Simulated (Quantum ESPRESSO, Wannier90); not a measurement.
Wannier functions of WS$_{2}$ monolayer

```
begin unit_cell_cart
ang
    3.1842198219    0.0000000000    0.0000000000
   -1.5921099110    2.7576152570    0.0000000000
    0.0000000000    0.0000000000   17.1199785120
end unit_cell_cart
begin atoms_frac
W   -0.3333333333  0.3333333333  0.0000000000
S    0.3333333333 -0.3333333333 -0.0911209821
S    0.3333333333 -0.3333333333  0.0911209821
end atoms_frac
```

Cell from Materials Project (mp-224), symmetrised, no further relaxation. Method: PBEsol plane waves in Quantum ESPRESSO 7.5 (PseudoDojo norm-conserving files, 60 Ry, no spin polarisation, no spin-orbit coupling), Bloch states on a 12×12×1 mesh through Γ, Wannier90 4.0.1. Density: 12×12×1 mesh, cold smearing 0.01 Ry. The layer is cut from the bulk entry, unrelaxed, and repeats every 17.1 Å along c. Spin-orbit coupling is left out although heavy elements are present.

A tight-binding model is made by disentanglement and projection with no localisation steps (num_iter = 0), so the 11 orbitals stay atom-like: hydrogen-like W: d; S: p, axes along x, y, z; frozen window up to 3.27 eV relative to the valence-band maximum. It follows pw.x to 1.2 meV rms for states up to 2.8 eV relative to the valence-band maximum. Matrix elements depend on this choice of orbitals and windows.

The 20 largest hoppings ⟨m,0|H|n,R⟩ between different sites (one of each Hermitian pair; signs follow the real orbitals' lobes; the list may end inside a set of equal values):

```tsv
m	n	R	distance of the centres (Å)	t (eV)
S2 py	W1 dyz	1 0 0	2.34	-1.716
S3 py	W1 dyz	1 0 0	2.34	1.716
S3 pz	S2 pz	0 0 0	3.34	1.134
W1 dxz	S2 px	0 1 0	2.36	-1.127
W1 dxz	S3 px	0 1 0	2.36	1.127
S2 px	W1 dxz	1 -1 0	2.36	-1.127
S3 px	W1 dxz	1 -1 0	2.36	1.127
S2 px	W1 dxy	1 0 0	2.30	1.098
S3 px	W1 dxy	1 0 0	2.30	1.098
S2 pz	W1 dyz	1 0 0	2.47	-1.079
S3 pz	W1 dyz	1 0 0	2.47	-1.079
W1 dyz	S2 px	0 1 0	2.37	-1.019
W1 dyz	S3 px	0 1 0	2.37	1.019
W1 dxz	S2 py	0 1 0	2.38	-1.019
W1 dxz	S3 py	0 1 0	2.38	1.019
S2 px	W1 dyz	1 -1 0	2.37	1.019
S2 py	W1 dxz	1 -1 0	2.38	1.019
S3 px	W1 dyz	1 -1 0	2.37	-1.019
S3 py	W1 dxz	1 -1 0	2.38	-1.019
W1 dx2-y2	S2 py	0 1 0	2.34	0.965
```
